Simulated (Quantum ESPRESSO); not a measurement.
**Electric field gradients in MoF₆ (changed cell)**

```
CELL_PARAMETERS angstrom
     -3.16734     3.16734     3.16734
      3.16734    -3.16734     3.16734
      3.16734     3.16734    -3.16734
ATOMIC_POSITIONS crystal
  Mo 0.00000 0.00000 0.00000
  F  0.70436 0.70436 0.00000
  F  0.29564 0.29564 0.00000
  F  0.00000 0.70436 0.70436
  F  0.00000 0.29564 0.29564
  F  0.70436 0.00000 0.70436
  F  0.29564 0.00000 0.29564
```
The cell was made here from a computed Materials Project entry: F2 and its equivalents moved by 0.04 Å along (0.00, 0.00, -1.00), space group kept. The parent is MoF6 in Im-3m; whether this form has been observed was not checked. Stability against distortions was not tested. The run has no spin polarisation.

Convention: |Vzz| is the largest principal value, η_Q = (Vxx − Vyy)/Vzz, |C_Q| = |eQVzz/h|. Cores are frozen. Against all-electron runs on small test molecules, this scheme's |Vzz| missed by −6 to +4 % (−29 % in KF) on F.

Quadrupole moments taken as inputs (sizes, barn, from the tables of PySCF and pymatgen): ⁹⁵Mo 0.022.

Task: What do the calculations give at each independent site (field gradients by the PAW reconstruction of the field gradient on a scalar-relativistic PBE ground state (a modified build of Quantum ESPRESSO, JTH datasets), 22.5 Ha, k-mesh 5×5×5 through Γ)?

Result: 
```tsv
site	site symmetry	Vzz (10²¹ V/m²)	η_Q	∣C_Q∣ (MHz)
Mo (atom 1)	m-3m	0	–	0 (⁹⁵Mo)
F (atoms 2, 3, 4, 5, 6, 7)	4mm	4.50	0.00	–
```
